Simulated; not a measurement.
A: ZnGeP2 (chalcopyrite), a = b = 5.424 Å, c = 10.709 Å, α = β = γ = 90.00°
B: Ti (hcp, Mg type), a = 2.9009 Å, b = 2.9009 Å, c = 4.5904 Å, α = 90.00°, β = 90.00°, γ = 120.00°
C: SiC (6H type, space group P6_3mc), a = b = 3.0789 Å, c = 15.1069 Å, α = β = 90.00°, γ = 120.00°

Scan: energy against volume (even scaling of the relaxed cell, symmetry kept). One method and one kind of scan serve all of them; meshes and ranges differ. All were relaxed with their symmetry unable to fall. Relaxed ZnGeP2 has the space group of a phase filed in the COD or a table of measured cells, and wasn't matched to it further. Ti is run without spin polarisation.

### Question
Put the candidates in order of bulk modulus at fixed cell shape (fitted), lowest first, for PBEsol (plane waves to 420 eV, PAW, scalar-relativistic).

### Answer
A (83.3 GPa), B (119 GPa), C (222 GPa)

(A scan under strain: stresses follow from slopes of the energy per volume, elastic moduli from its curvatures.)
